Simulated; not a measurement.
Given:

AlSiGeN:
```cif
data_Al3Ge3N3Si3
_chemical_formula_sum 'Al3 N3 Ge3 Si3'
_space_group_name_H-M_alt 'R3m :H'
_space_group_IT_number 160
_space_group_name_Hall 'R 3 -2"'
_cell_length_a 2.94272
_cell_length_b 2.94272
_cell_length_c 22.88347
_cell_angle_alpha 90.000
_cell_angle_beta 90.000
_cell_angle_gamma 120.000
loop_
_atom_site_label
_atom_site_type_symbol
_atom_site_symmetry_multiplicity
_atom_site_Wyckoff_symbol
_atom_site_fract_x
_atom_site_fract_y
_atom_site_fract_z
_atom_site_occupancy
Al1 Al 3 a 0.00000 0.00000 0.03350 1
N1 N 3 a 0.00000 0.00000 0.12008 1
Ge1 Ge 3 a 0.00000 0.00000 0.49355 1
Si1 Si 3 a 0.00000 0.00000 0.60289 1
```
(The calculation used a cell of 4 atoms; values per cell refer to that cell.)

This is the PBEsol-relaxed structure.

Problem. All from PBEsol in a plane-wave PAW code, unless another level is named. Give the electronic character.

Solution. metallic (no gap).

Problem. Next, the density of states at the Fermi level?

Solution. 0.25 states/eV per atom (mean over ±0.08 eV).

Problem. Give the formation energy from the elements (no fitted shifts).

Solution. 0.096 eV/atom.

The start of the workflow was typed in or built on a structure type; neither database checked (COD, Materials Project) lists it. Whether it is the stable phase at ambient conditions was not checked. Symmetry was held in the PBEsol relaxation; its stability against distortions is not shown here. The references are the lowest solids computed at this level, not always the standard phases (solids in place of the gases). Scalar-relativistic: spin–orbit coupling is off unless named, which matters more the heavier the elements.

Potentials: the earlier of the program's two PAW sets. The files were generated under PBE; for other functionals the program regenerates the frozen cores, and for LDA and PBEsol the local potential too.
